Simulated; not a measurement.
A starting guess for Be:

```xyz
1
Lattice="0.0000 1.5972 1.5972 1.5972 0.0000 1.5972 1.5972 1.5972 0.0000" Properties=species:S:1:pos:R:3 pbc="T T T"
Be     0.0000     0.0000     0.0000
```

Task: What pressure does DFT-PBEsol with PAW potentials find here?

Result: -4.6 GPa.

Task: Cell and atoms are relaxed under the start's symmetry. What changes?

Result: The volume shrinks by 4.2 % and the energy changes by -5 meV/atom; space group Fm-3m. Structure at the end of this first relaxation, on an 18×18×18 k-mesh:
```xyz
1
Lattice="0.0000 1.5747 1.5747 1.5747 0.0000 1.5747 1.5747 1.5747 0.0000" Properties=species:S:1:pos:R:3 pbc="T T T"
Be     0.0000     0.0000     0.0000
```

The start of the workflow was typed in or built on a structure type; neither database checked (COD, Materials Project) lists it. It is not the phase usual at ambient conditions (space group No. 194). The cell was relaxed with PBEsol under the symmetry of its start; whether a distortion lowers the energy is not shown.

Potentials: the earlier of the program's two PAW sets. The files were generated under PBE; for other functionals the program regenerates the frozen cores, and for LDA and PBEsol the local potential too.
